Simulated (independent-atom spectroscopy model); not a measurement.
**X-ray reflectivity of Nb / SrTiO₃**

Simulated: specular X-ray reflectivity by Parratt recursion with Névot-Croce roughness and Henke factors; no beam divergence or background; θ is the grazing angle of incidence, not 2θ. Photon energy 10000 eV; layers from the top.

```
 layer  density (g/cm³)  thickness (nm)  roughness of its top (nm)
    Nb             7.64            13.9                       0.65
SrTiO₃             5.12       substrate                        0.4
```

```csv
θ (°),log₁₀ R
0.1,-0.01
0.15,-0.02
0.2,-0.03
0.25,-0.06
0.3,-0.26
0.35,-0.87
0.4,-1.79
0.45,-1.62
0.5,-1.77
0.55,-2.28
0.6,-2.82
0.65,-2.60
0.7,-2.57
0.75,-2.85
0.8,-3.44
0.85,-3.61
0.9,-3.32
0.95,-3.34
1,-3.67
1.05,-4.36
1.1,-4.31
1.15,-3.98
1.2,-4.01
1.25,-4.39
1.3,-5.27
1.35,-5.01
1.4,-4.61
1.45,-4.64
1.5,-5.04
1.55,-6.24
1.6,-5.70
1.65,-5.23
1.7,-5.25
1.75,-5.64
1.8,-6.90
1.85,-6.34
1.9,-5.84
1.95,-5.84
2,-6.19
2.05,-7.05
2.1,-6.84
2.15,-6.42
2.2,-6.41
2.25,-6.70
2.3,-7.24
2.35,-7.23
2.4,-6.96
2.45,-6.96
2.5,-7.18
2.55,-7.53
2.6,-7.60
2.65,-7.48
2.7,-7.49
2.75,-7.66
2.8,-7.90
2.85,-8.00
2.9,-7.98
2.95,-8.01
3,-8.15
3.05,-8.32
```

The reflectivity stays below one half from 0.35° on. Away from its ends the grid shows 11 minima deeper than 0.02 in log₁₀ R, and log₁₀ R is -8.3 at 3.05°.
